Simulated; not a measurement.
V$_{2}$O$_{3}$:
Space group R-3c, hexagonal axes (No. 167); a = 4.775 Å, b = 4.775 Å, c = 14.235 Å, α = 90.00°, β = 90.00°, γ = 120.00°

```csv
atom,site,symmetry,x,y,z
V,12c,3.,0.0000,0.0000,0.1603
O,18e,.2,0.3257,0.3257,0.7500
```
(The calculation used a cell of 10 atoms; values per cell refer to that cell.)
The run is spin-polarised.

Relaxed at zero pressure with PBEsol (plane waves, PAW).

The volume is raised by 9 % and shape and atoms relax at that volume. What pressure results, and how do the axes share the change?

-17.9 GPa; a 3.4 %, b 3.4 %, c 1.9 %; the energy rises by 51 meV/atom.

Give the new structure.


Space group R-3c, hexagonal axes (No. 167); a = 4.939 Å, b = 4.939 Å, c = 14.505 Å, α = 90.00°, β = 90.00°, γ = 120.00°

| atom | site | symmetry | x | y | z |
|---|---|---|---|---|---|
| V | 12c | 3. | 0.0000 | 0.0000 | 0.1598 |
| O | 18e | .2 | 0.3203 | 0.3203 | 0.7500 |

The phase is kept; no other phase was compared at this pressure.

Symmetry was held in the PBEsol relaxation. Spin order of the final state: ferromagnetic, chosen from 5 collinear starts compared on coarse meshes (ties went to the first, and starts can fall back to one state), not a proven ground state. No Hubbard U is applied.

Potentials: the earlier of the program's two PAW sets. The files were generated under PBE; for other functionals the program regenerates the frozen cores, and for LDA and PBEsol the local potential too.
